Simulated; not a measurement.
### Question
Free-standing sheets of BaO, P-3m1 layer and CaS, P-3m1 layer are relaxed with DFT-PBE with PAW potentials. Aligned at the vacuum level, what band offsets and what type of junction result?

### Answer
BaO: VBM -2.62, CBM -1.09 eV; CaS: VBM -5.52, CBM -1.80 eV. Valence offset 2.91 eV (BaO higher), conduction offset 0.71 eV (CaS lower): type II (staggered).

Mismatch of the primitive lattice constants: 4.423 against 4.690 Å, 5.7 %.

Natural alignment of Kohn–Sham levels: no interface dipole, strain or quasiparticle shift.

All cells were relaxed under the symmetry of their starts (and spin orders); stability against distortions was not tested throughout. Spin–orbit coupling is left out wherever it is not named. Constructed layers (a layer type filled with these elements): BaO, P-3m1 layer; CaS, P-3m1 layer.

Potentials: the later of the program's two PAW sets.

Edges and masses are those of Kohn–Sham bands, whose gap is no quasiparticle gap.
